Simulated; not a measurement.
BaTe:
```yaml
crystal:
  lattice:
    - [5.84531, 0.00000, 0.00000]
    - [-2.92266, 5.06219, 0.00000]
    - [0.00000, 0.00000, 33.00000]
  atoms:
    - { symbol: Ba, position: [0.33333, 0.66667, 0.44995] }
    - { symbol: Te, position: [0.66667, 0.33333, 0.44630] }
    - { symbol: Te, position: [0.33333, 0.66667, 0.55370] }
    - { symbol: Ba, position: [0.66667, 0.33333, 0.55005] }
```
The layer is periodic in x and y and isolated along z.

Relaxed with r²SCAN+D4. Special points in fractions of this cell's reciprocal vectors: Γ (0.000, 0.000, 0.000); M (0.500, 0.000, 0.000); K (0.333, 0.333, 0.000).

Problem. List the band energies nearest the valence-band maximum at these points for DFT-r²SCAN+D4 with PAW potentials.

Solution. In eV from the valence-band maximum; about four levels below and three above (degenerate sets whole), none deeper than 8.9 eV; points with the same levels are listed once.

```
k                                below                above
-  -----------------------------------  -------------------
Γ  -0.55 -0.55 -0.54 -0.54 -0.39 -0.16  3.33 4.06 4.18 4.18
M              -0.24 -0.22 -0.19 -0.04       3.61 3.75 4.01
K               -0.27 -0.22 -0.22 0.00       3.11 3.37 3.96
```

Space group P-3m1. The layer was typed in or built on a layer type; whether it exists free-standing was not checked. The r²SCAN+D4 relaxation kept the symmetry of its start; whether a distortion lowers the energy is not shown. Scalar-relativistic: spin–orbit coupling is off unless named, which matters more the heavier the elements.

Potentials: the later of the program's two PAW sets.
